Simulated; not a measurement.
Input file for the program:

Input:
```yaml
crystal:
  lattice:
    - [0.0, 1.807455, 1.807455]
    - [1.807455, 0.0, 1.807455]
    - [1.807455, 1.807455, 0.0]
  atoms:
    - { symbol: Cu, position: [0.0, 0.0, 0.0] }
kpoints:
  mp_grid: { grid: [16, 16, 16] }
hamiltonian:
  xc: r2scan
  dispersion: d4
  pseudopotentials: { kind: paw }
scf:
  occupations: { method: gaussian, width: 0.1 }
relax:
  f_tol: 0.02
  max_steps: 150
  cell: {}
output: { eigenvalues: true }
```

Output (shortened):

```
Pseudopotential: Cu, paw, valence charge 19
Functional definition: r2SCAN
Crystal: 1 atoms, lattice volume = 11.810 Å³
Basis set: ecut = 500 eV, 307 PW (Γ), exchange–correlation on 80×80×80 points (64 copies of the dense FFT grid, shifted against one another)
Bands: 14, of which v1, the nominal top of the filled ones, is band 10 counted from 1 (9 counted from 0)
Symmetry: 48 space group operations
Space group: Fm-3m (ITA 225), of the structure as read, at distance tolerance 2.3e-5 Å
k-points: 145 of 4096
SCF iter   1: F=—  HF=-6631.446029 eV  |F-HF|=—  |Δ(HF+E_count)|=         —  Δρ=4.09e-2  dr2=1.09e-1  dr2_τ=8.45e-4  ethr=1.77e-3  ⟨swp⟩=5.2  Hψ=10059  notcnv=0
preconditioner: auto → none
SCF iter   2: F=—  HF=-6631.459773 eV  |F-HF|=—  |Δ(HF+E_count)|=   1.37e-2  Δρ=4.13e-2  dr2=1.09e-1  dr2_τ=1.15e-3  ethr=5.71e-4  ⟨swp⟩=2.5  Hψ=4646  notcnv=0  defer=57
SCF iter   3: F=—  HF=-6631.426547 eV  |F-HF|=—  |Δ(HF+E_count)|=   3.32e-2  Δρ=2.94e-3  dr2=6.00e-4  dr2_τ=4.87e-6  ethr=5.71e-4  ⟨swp⟩=2.2  Hψ=3493  notcnv=0  defer=57
SCF iter   4: F=—  HF=-6631.426475 eV  |F-HF|=—  |Δ(HF+E_count)|=   7.21e-5  Δρ=5.66e-4  dr2=2.90e-5  dr2_τ=9.17e-7  ethr=3.16e-6  ⟨swp⟩=2.2  Hψ=3070  notcnv=0  defer=57
SCF iter   5: F=—  HF=-6631.426481 eV  |F-HF|=—  |Δ(HF+E_count)|=   6.13e-6  Δρ=1.40e-4  dr2=1.48e-6  dr2_τ=2.23e-8  ethr=1.53e-7  ⟨swp⟩=2.1  Hψ=2657  notcnv=0  defer=57
SCF iter   6: F=-6631.426484 eV  HF=-6631.426484 eV  |F-HF|=4.38e-8  |Δ(HF+E_count)|=   3.33e-6  Δρ=2.63e-5  dr2=4.75e-8  dr2_τ=5.50e-10  ethr=5.26e-10  ⟨swp⟩=7.3  Hψ=9766  notcnv=0
SCF 1 converged in 6 iterations: F = -6631.426484 eV  dr2 = 4.75e-8
relax step   1: F+E_penalty+E_count = -6631.42648405 eV  Δ(F+E_penalty+E_count) = +0.000e0 eV  max|allowed force component| = 0.000e0 eV/Å  Δτ_max = 0.0000 Å  P = -6.887 GPa  Ω = 11.810 Å³  (6 SCF iters, dr2 threshold 1.00e-7 eV, accepted)
Crystal: 1 atoms, lattice volume = 11.533 Å³
Basis set: ecut = 500 eV, 283 PW (Γ), exchange–correlation on 80×80×80 points (64 copies of the dense FFT grid, shifted against one another)
iter 1 solved again at ethr=4.69e-5 eV; its pass at ethr=3.10e-3 eV (dr2=8.91e-3 eV) is discarded
SCF iter   1: F=—  HF=-6631.427433 eV  |F-HF|=—  |Δ(HF+E_count)|=         —  Δρ=1.12e-2  dr2=8.83e-3  dr2_τ=6.21e-3  ethr=4.69e-5  ⟨swp⟩=1.0  Hψ=13158  notcnv=0
preconditioner: auto → none
SCF iter   2: F=—  HF=-6631.439477 eV  |F-HF|=—  |Δ(HF+E_count)|=   1.20e-2  Δρ=1.51e-2  dr2=1.38e-2  dr2_τ=9.74e-5  ethr=4.65e-5  ⟨swp⟩=2.4  Hψ=3743  notcnv=0
SCF iter   3: F=—  HF=-6631.435933 eV  |F-HF|=—  |Δ(HF+E_count)|=   3.54e-3  Δρ=4.62e-3  dr2=1.16e-3  dr2_τ=1.41e-5  ethr=4.65e-5  ⟨swp⟩=1.8  Hψ=3038  notcnv=0
SCF iter   4: F=—  HF=-6631.435624 eV  |F-HF|=—  |Δ(HF+E_count)|=   3.08e-4  Δρ=1.55e-4  dr2=1.84e-6  dr2_τ=6.99e-8  ethr=6.10e-6  ⟨swp⟩=2.0  Hψ=2818  notcnv=0
SCF iter   5: F=—  HF=-6631.435637 eV  |F-HF|=—  |Δ(HF+E_count)|=   1.23e-5  Δρ=5.05e-4  dr2=1.49e-5  dr2_τ=3.16e-8  ethr=9.68e-9  ⟨swp⟩=2.0  Hψ=3434  notcnv=0
SCF iter   6: F=—  HF=-6631.435635 eV  |F-HF|=—  |Δ(HF+E_count)|=   1.24e-6  Δρ=1.78e-4  dr2=1.96e-6  dr2_τ=5.70e-9  ethr=9.68e-9  ⟨swp⟩=2.0  Hψ=2837  notcnv=0
SCF iter   7: F=-6631.435635 eV  HF=-6631.435635 eV  |F-HF|=2.10e-8  |Δ(HF+E_count)|=   3.42e-7  Δρ=1.98e-5  dr2=2.57e-8  dr2_τ=1.17e-10  ethr=5.26e-10  ⟨swp⟩=3.0  Hψ=7716  notcnv=0
SCF 2 converged in 7 iterations: F = -6631.435635 eV  dr2 = 2.57e-8
relax step   2: F+E_penalty+E_count = -6631.43563508 eV  Δ(F+E_penalty+E_count) = -9.151e-3 eV  max|allowed force component| = 0.000e0 eV/Å  Δτ_max = 0.0000 Å  P = -3.448 GPa  Ω = 11.533 Å³  energy of the carried Pulay correction = +1.463e-4 eV  (7 SCF iters, …
Crystal: 1 atoms, lattice volume = 11.268 Å³
iter 1 solved again at ethr=4.32e-5 eV; its pass at ethr=3.10e-3 eV (dr2=8.21e-3 eV) is discarded
SCF iter   1: F=—  HF=-6631.430521 eV  |F-HF|=—  |Δ(HF+E_count)|=         —  Δρ=1.09e-2  dr2=8.13e-3  dr2_τ=6.03e-3  ethr=4.32e-5  ⟨swp⟩=1.0  Hψ=13187  notcnv=0
preconditioner: auto → none
SCF iter   2: F=—  HF=-6631.441857 eV  |F-HF|=—  |Δ(HF+E_count)|=   1.13e-2  Δρ=1.45e-2  dr2=1.22e-2  dr2_τ=9.08e-5  ethr=4.28e-5  ⟨swp⟩=2.2  Hψ=3647  notcnv=0
SCF iter   3: F=—  HF=-6631.438664 eV  |F-HF|=—  |Δ(HF+E_count)|=   3.19e-3  Δρ=4.27e-3  dr2=9.49e-4  dr2_τ=1.11e-5  ethr=4.28e-5  ⟨swp⟩=1.8  Hψ=3024  notcnv=0
SCF iter   4: F=—  HF=-6631.438408 eV  |F-HF|=—  |Δ(HF+E_count)|=   2.56e-4  Δρ=1.63e-4  dr2=2.12e-6  dr2_τ=6.92e-8  ethr=4.99e-6  ⟨swp⟩=2.0  Hψ=2809  notcnv=0
SCF iter   5: F=—  HF=-6631.438416 eV  |F-HF|=—  |Δ(HF+E_count)|=   8.52e-6  Δρ=5.63e-4  dr2=1.80e-5  dr2_τ=3.86e-8  ethr=1.12e-8  ⟨swp⟩=2.0  Hψ=3434  notcnv=0
SCF iter   6: F=—  HF=-6631.438414 eV  |F-HF|=—  |Δ(HF+E_count)|=   2.03e-6  Δρ=1.81e-4  dr2=1.96e-6  dr2_τ=5.94e-9  ethr=1.12e-8  ⟨swp⟩=2.0  Hψ=2837  notcnv=0
SCF iter   7: F=-6631.438414 eV  HF=-6631.438414 eV  |F-HF|=1.33e-8  |Δ(HF+E_count)|=   3.48e-7  Δρ=1.62e-5  dr2=1.69e-8  dr2_τ=1.07e-10  ethr=5.26e-10  ⟨swp⟩=3.1  Hψ=7806  notcnv=0
SCF 3 converged in 7 iterations: F = -6631.438414 eV  dr2 = 1.69e-8
relax step   3: F+E_penalty+E_count = -6631.43841407 eV  Δ(F+E_penalty+E_count) = -2.779e-3 eV  max|allowed force component| = 0.000e0 eV/Å  Δτ_max = 0.0000 Å  P = +0.351 GPa  Ω = 11.268 Å³  energy of the carried Pulay correction = +2.895e-4 eV  (7 SCF iters, …
Crystal: 1 atoms, lattice volume = 11.290 Å³
iter 1 solved again at ethr=3.60e-7 eV; its pass at ethr=3.10e-3 eV (dr2=6.85e-5 eV) is discarded
SCF iter   1: F=—  HF=-6631.438369 eV  |F-HF|=—  |Δ(HF+E_count)|=         —  Δρ=9.87e-4  dr2=6.71e-5  dr2_τ=4.59e-5  ethr=3.60e-7  ⟨swp⟩=1.0  Hψ=11321  notcnv=0
preconditioner: auto → none
SCF iter   2: F=—  HF=-6631.438455 eV  |F-HF|=—  |Δ(HF+E_count)|=   8.67e-5  Δρ=1.32e-3  dr2=1.02e-4  dr2_τ=7.54e-7  ethr=3.53e-7  ⟨swp⟩=2.3  Hψ=3068  notcnv=0
SCF iter   3: F=—  HF=-6631.438429 eV  |F-HF|=—  |Δ(HF+E_count)|=   2.65e-5  Δρ=3.98e-4  dr2=8.32e-6  dr2_τ=9.95e-8  ethr=3.53e-7  ⟨swp⟩=2.5  Hψ=2758  notcnv=0
SCF iter   4: F=-6631.438427 eV  HF=-6631.438427 eV  |F-HF|=4.09e-8  |Δ(HF+E_count)|=   2.22e-6  Δρ=1.42e-5  dr2=9.40e-9  dr2_τ=5.05e-10  ethr=5.26e-10  ⟨swp⟩=4.0  Hψ=10378  notcnv=0
SCF 4 converged in 4 iterations: F = -6631.438427 eV  dr2 = 9.40e-9
relax step   4: F+E_penalty+E_count = -6631.43842665 eV  Δ(F+E_penalty+E_count) = -1.258e-5 eV  max|allowed force component| = 0.000e0 eV/Å  Δτ_max = 0.0000 Å  P = +0.004 GPa  Ω = 11.290 Å³  energy of the carried Pulay correction = +2.771e-4 eV  (4 SCF iters, …
Crystal: 1 atoms, lattice volume = 11.290 Å³
iter 1 solved again at ethr=1.05e-9 eV; its pass at ethr=3.10e-3 eV (dr2=2.00e-7 eV) is discarded
SCF iter   1: F=—  HF=-6631.438208 eV  |F-HF|=—  |Δ(HF+E_count)|=         —  Δρ=8.45e-5  dr2=2.33e-7  dr2_τ=3.32e-7  ethr=1.05e-9  ⟨swp⟩=3.3  Hψ=16554  notcnv=0
preconditioner: auto → none
SCF iter   2: F=—  HF=-6631.438208 eV  |F-HF|=—  |Δ(HF+E_count)|=   5.58e-7  Δρ=1.15e-4  dr2=7.08e-7  dr2_τ=2.62e-8  ethr=1.05e-9  ⟨swp⟩=2.0  Hψ=3409  notcnv=0
SCF iter   3: F=—  HF=-6631.438209 eV  |F-HF|=—  |Δ(HF+E_count)|=   3.81e-7  Δρ=1.15e-4  dr2=8.15e-7  dr2_τ=8.90e-9  ethr=1.05e-9  ⟨swp⟩=2.0  Hψ=3417  notcnv=0
SCF iter   4: F=—  HF=-6631.438208 eV  |F-HF|=—  |Δ(HF+E_count)|=   2.66e-7  Δρ=2.88e-6  dr2=2.96e-10  dr2_τ=3.18e-11  ethr=1.05e-9  ⟨swp⟩=2.0  Hψ=3276  notcnv=0
SCF iter   5: F=-6631.438208 eV  HF=-6631.438208 eV  |F-HF|=2.55e-11  |Δ(HF+E_count)|=  5.95e-10  Δρ=4.69e-7  dr2=9.17e-12  dr2_τ=1.37e-12  ethr=1.00e-12  ⟨swp⟩=4.0  Hψ=9561  notcnv=0
SCF 5 converged in 5 iterations: F = -6631.438208 eV  dr2 = 9.17e-12
relax step   5: F+E_penalty+E_count = -6631.43820842 eV  Δ(F+E_penalty+E_count) = +2.182e-4 eV  max|allowed force component| = 0.000e0 eV/Å  Δτ_max = 0.0000 Å  P = -0.031 GPa  Ω = 11.290 Å³  stress off target by 3.06e-2 GPa  SCF on the basis re-selected at …
basis re-selected at this cell: Δ(F+E_penalty+E_count) = +2.182e-4 eV, ΔP = -0.035 GPa vs the last step
SCF converged after 5 iterations
Stability not checked: this state was not tested for a lower state beside it, because too few of the mixer's solves of this state at the end of the SCF gave a …
Free energy (F): -6631.438208 eV
Harris-Foulkes:  -6631.438208 eV  (|F-HF|=2.55e-11)
Internal energy: -6631.436704 eV  (E = F + TS)
E sigma→0 (E₀):  -6631.437456 eV
Entropy (-TS):   -0.001504 eV (-1.504 meV/atom)
Fermi energy:    17.517773 eV
--- Per-component energies (eV) ---
  E_band       = -369.888533
  E_kinetic    = 300.216680
  E_local      = -3977.656118  (includes V_loc(G=0)·N_el)
  E_nonlocal   = 395.246263
  E_hartree    = 1759.591379
  E_xc         = -84.063005
  E_vxc        = -125.074953  (∫ρ·V_xc dr)
  E_paw        = -1677.963700  (= ΣΔE_a)
  E_vpaw       = -490.812413  (= ΣTr[D̂ρ^β])
  E_aug_tail   = 0.000153  (compensation charges beyond the density's cutoff)
  E_vtau       = 9.009196  (kinetic-family band-sum trace: ∫τ·v_τ [+ j·A + Jᵃ·Aᵃ] dr)
  E_ewald      = -3346.306345
  E_disp       = -0.200904  (pairwise vdW)
  E_core_change = -0.301108  (= ΣΔE_core)
  E_smearing   = -0.001504  (= −TS)
  E_closure    = 0.000000  (closes the sum)
  Σ components = -6631.438208   (vs F -6631.438208, Δ=0.00e0)
  [band-id]    e_kinetic+e_local+e_nonlocal+2·e_hartree+e_vxc+e_vpaw+e_augmentation_tail+e_vtau = -369.888433   (vs E_band -369.888533, Δ=9.97e-5)
--- Forces (eV/Å), atoms counted from 1 ---
  atom   1  Cu     0.00000000     0.00000000     0.00000000
  max |Σ_I F_I| component: 0.0 eV/Å
--- Stress (GPa, compression-positive) ---
       -0.030562       0.000000       0.000000
        0.000000      -0.030562       0.000000
        0.000000       0.000000      -0.030562
  P = ⅓ Tr σ = -0.0306 GPa (-0.306 kbar)
--- Band table (eV; the first three rows and the last of 145) ---
  k-point 0: bands = ["-99.0026", "-54.7522", "-54.7522", "-54.7522", "7.4566", "14.2960", "14.2960", "14.2960", "15.1781", "15.1781", "41.3057", "44.5039", "44.5039", "44.5039"]
  k-point 1: bands = ["-99.0019", "-54.7573", "-54.7530", "-54.7530", "7.6099", "14.2617", "14.3255", "14.3255", "15.1663", "15.1663", "40.4962", "42.8033", "44.0243", "44.0243"]
  k-point 2: bands = ["-99.0000", "-54.7716", "-54.7551", "-54.7551", "8.0626", "14.1708", "14.3981", "14.3981", "15.1461", "15.1461", "37.5667", "42.1187", "43.2179", "43.2179"]
  k-point 144: bands = ["-98.9796", "-54.8395", "-54.8395", "-54.8029", "13.0127", "13.7085", "13.7085", "15.1304", "15.9833", "24.1687", "24.1687", "26.3429", "27.3043", "47.5473"]
--- Relaxed structure (4 steps of the walk, 4 accepted, 1 SCFs on fresh bases) ---
  F+E_penalty+E_count = -6631.43820842 eV   max|allowed force component| = 0.000e0 eV/Å   (the final SCF, on the basis selected at the relaxed cell)
  cell:  # Å, volume = 11.2904 Å³
    - [0.0, 1.7805722016994074, 1.7805722016994074]
    - [1.7805722016994074, 0.0, 1.7805722016994074]
    - [1.7805722016994074, 1.7805722016994074, 0.0]
  atoms:
    - { symbol: Cu, position: [0.0, 0.0, 0.0] }
```

Cost: roughly 16 core-seconds on shared cores.

The cell was relaxed with r²SCAN+D4 under the symmetry of its start. The run is not spin-polarised. The pairwise dispersion correction was not fitted to metals.

Potentials: the later of the program's two PAW sets.

The program is a plane-wave DFT code.
